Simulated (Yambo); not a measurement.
Yambo run on a free-standing InSe monolayer (symmetry P-6m2, slab cell 19.6 Å high). The wavefunctions are norm-conserving PBE (stringent potentials; Quantum ESPRESSO, 104 Ry, scalar-relativistic) ones on a 6×6×1 mesh (45 occupied bands); a = b = 4.004 Å, c = 19.600 Å, α = β = 90.00°, γ = 120.00°.

Yambo input:

```
rim_cut
gw0
dyson
el_el_corr
HF_and_locXC
ppa
em1d
rim_w
RandQpts= 1000000
RandGvec= 2 Ry
CUTGeo= "slab z"
EXXRLvcs= 104 Ry
VXCRLvcs= 416 Ry
Chimod= "HARTREE"
% BndsRnXp
 27 | 208 |
%
NGsBlkXp= 8 Ry
% LongDrXp
 1.0 | 1.0 | 0.0 |
%
RandGvecW= 873 mRy
PPAPntXp= 27.2114 eV
% GbndRnge
 1 | 125 |
%
GTermKind= "BG"
DysSolver= "n"
ExtendOut
% QPkrange
 1 | 1 | 45 | 46 |
 2 | 2 | 45 | 45 |
%
```

k points by index: 1 = Γ, 2 = (0, 0.167).

Resulting energies as the program prints them:

```
#    K-point    Band    Eo [eV]    E [eV]    E-Eo [eV]    Vxc [eV]    Vnlxc [eV]    Sc|Eo [eV]    Sc|E [eV]    dSc/dw|Eo [eV]    Re(Z)    Im(Z)
#
    1    45    -0.072396    -0.753088    -0.680692    -12.52779    -14.54406    1.141994    1.335583    -7.736665    0.778616    -0.002535
    1    46    1.678971    2.384465    0.705494    -12.30301    -9.027749    -2.385701    -2.569764    -7.097360    0.793125    -0.002482
    2    45    0.000000    -0.662569    -0.662569    -12.79107    -14.78149    1.139499    1.327849    -7.733139    0.778694    -0.002514
```
(The two width columns are left out.) Convergence of these settings isn't established.

Spin-orbit coupling is not included.

Geometry relaxed with PBEsol.
